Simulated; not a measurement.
Here is the system:

LiNbO2:
```cif
data_Li2Nb2O4
_chemical_formula_sum 'Li2 Nb2 O4'
_space_group_name_H-M_alt 'P63/mmc'
_space_group_IT_number 194
_space_group_name_Hall '-P 6c 2c'
_cell_length_a 2.89208
_cell_length_b 2.89208
_cell_length_c 10.39264
_cell_angle_alpha 90.000
_cell_angle_beta 90.000
_cell_angle_gamma 120.000
loop_
_atom_site_label
_atom_site_type_symbol
_atom_site_symmetry_multiplicity
_atom_site_Wyckoff_symbol
_atom_site_fract_x
_atom_site_fract_y
_atom_site_fract_z
_atom_site_occupancy
Li1 Li 2 a 0.00000 0.00000 0.00000 1
Nb1 Nb 2 d 0.66667 0.33333 0.25000 1
O1 O 4 f 0.33333 0.66667 0.12338 1
```

This is the PBEsol-relaxed structure.

**Question.** All from plane-wave PAW PBEsol, unless another level is named. Estimate the electronic dielectric constant ε∞ (DFPT).

**Answer.** 10.9 (xx = yy), 3.86 (zz).

**Question.** And the Born charges (a third of the trace)?

**Answer.** Li +1.32, Nb +2.15, O -1.74 e.

Space group P6_3/mmc. The workflow started from a Materials Project entry (that database holds measured and hypothetical structures alike); the Crystallography Open Database files this formula in space group No. 194, but the cells were not matched. Its standing as an ambient phase is unchecked. The cell was relaxed with PBEsol under the symmetry of its start; its stability against distortions is not shown here. The run is not spin-polarised. Spin–orbit coupling is left out wherever it is not named.

Potentials: the later of the program's two PAW sets.
